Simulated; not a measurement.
Here is the system:

BAsO$_{4}$:
```cif
data_AsBO4
_chemical_formula_sum 'B1 As1 O4'
_space_group_name_H-M_alt 'P 1'
_space_group_IT_number 1
_cell_length_a 4.71713
_cell_length_b 4.71713
_cell_length_c 4.71713
_cell_angle_alpha 121.972
_cell_angle_beta 121.972
_cell_angle_gamma 86.617
loop_
_space_group_symop_operation_xyz
  'x, y, z'
loop_
_atom_site_label
_atom_site_type_symbol
_atom_site_fract_x
_atom_site_fract_y
_atom_site_fract_z
_atom_site_occupancy
B1 B 0.25000 0.75000 0.50000 1
As1 As 0.00000 0.00000 0.00000 1
O1 O 0.14321 0.02105 0.43026 1
O2 O 0.97895 0.40920 0.12216 1
O3 O 0.59080 0.71295 0.56974 1
O4 O 0.28705 0.85679 0.87784 1
```

This is the PBE-relaxed structure.

Task: All from DFT-PBE with PAW potentials, unless another level is named. Predict the smallest direct gap on the standard path.

Result: 4.91 eV.

Task: Predict the band gap.

Result: 4.45 eV (indirect).

Task: Predict the formation energy from the elements (no fitted shifts).

Result: -1.65 eV/atom.

Task: And the valence-band maximum?

Result: at M.

Task: Predict the conduction-band minimum.

Result: at Γ.

Space group I-4. The first step of the workflow began from a Materials Project structure, measured or hypothetical; the Crystallography Open Database files this formula in space group No. 82, but the cells were not matched. Whether it is the stable phase at ambient conditions was not checked. The cell was relaxed with PBE under the symmetry of its start; whether a distortion lowers the energy is not shown. The references are the lowest solids computed at this level, not always the standard phases (solids in place of the gases). Spin–orbit coupling is left out wherever it is not named.

Potentials: the later of the program's two PAW sets.
